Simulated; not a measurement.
# BI: course of a relaxation

Computed with an electronic-structure code, DFT r2SCAN, scalar-relativistic, plane waves, PAW. (500 eV cutoff, 12×12×12 k-mesh, Gaussian smearing of 0.10 eV, no spin polarisation)

What was changed in TlI: Tl → B on all its sites, cell and atoms relaxed.

Command:

```bash
dft run input.yaml --threads 1 --pin off --max-ram 2560MiB --backend cpu --events-out ev --progress --plain --runs-dir out
```

Input:

```yaml
crystal:
  lattice:
    - [3.6114662786, 0.0, 0.0]
    - [0.0, 3.6114662786, 0.0]
    - [0.0, 0.0, 3.6114662786]
  atoms:
    - { symbol: B, position: [0.0, 0.0, 0.0] }
    - { symbol: I, position: [0.5, 0.5, 0.5] }
basis:
  ecutwfc: 500
kpoints:
  mp_grid: { grid: [12, 12, 12] }
hamiltonian:
  xc: r2scan
scf:
  occupations: { method: gaussian, width: 0.1 }
output:
  forces: true
  stress: true
  eigenvalues: true
  write_density: true
  write_potential: true
  elf: true
  volumetric_format: npy
relax:
  adjacent_minimum: "off"
  f_tol: 0.01
  max_steps: 60
  cell: { stress_tol: 0.1 }
```

F is the free energy. Steps run on the plane waves of an earlier cell, but the last one, and at times one on the way, on a freshly chosen basis, so a repeated geometry can differ a little in energy.

Steps:

| step | F − F(1) (eV) | largest force component (eV/Å) | V (Å³/atom) | P (GPa) |
| --- | --- | --- | --- | --- |
| 1 | 0.0000 | 0.000 | 23.552 | 1.63 |
| 2 | -0.0164 | 0.000 | 24.977 | 0.22 |
| 3 | -0.0166 | 0.000 | 25.211 | -0.01 |
| 4 | -0.0171 | 0.000 | 25.211 | -0.01 |

Relaxed structure:

```
CELL_PARAMETERS angstrom
3.69435 0.00000 0.00000
0.00000 3.69435 0.00000
0.00000 0.00000 3.69435
ATOMIC_POSITIONS crystal
B 0.00000 0.00000 0.00000
I 0.50000 0.50000 0.50000
```

It takes space group Pm-3m (No. 221, cubic). Conventional cell: a = 3.694 Å, b = 3.694 Å, c = 3.694 Å, α = 90.00°, β = 90.00°, γ = 90.00°. Around B (site symmetry m-3m) lie 8 I at 3.20 Å. Around I (site symmetry m-3m) lie 8 B at 3.20 Å.

The run converged. The run took 20 s on 1 thread of Oxide Virtual Turin-like Processor (Zen 5), on a shared host, peak memory 0.51 GiB.